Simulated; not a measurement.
In the unnamed program at the PBE level (PAW), HfS$_{3}$ in the monoclinic phase (P2_1/m; Hf on 2e, S on 2e, S on 2e, S on 2e) relaxes to a = 5.154 Å, b = 3.619 Å, c = 9.904 Å, β = 95.3°. Against the elements it lies at -1.19 eV/atom, with no fitted shifts.

The Kohn–Sham gap is 1.12 eV (indirect).

The workflow started from a Materials Project entry (that database holds measured and hypothetical structures alike); the Crystallography Open Database copy checked does not list it. Whether it is the stable phase at ambient conditions was not checked. The cell was relaxed with PBE under the symmetry of its start; its stability against distortions is not shown here. No spin polarisation was allowed. A crystal of weakly bound layers computed without a dispersion correction: the cell and the soft elastic constants depend strongly on that. The references are the lowest solids computed at this level, not always the standard phases. Scalar-relativistic: spin–orbit coupling is off unless named, which matters more the heavier the elements.

Potentials: the later of the program's two PAW sets.
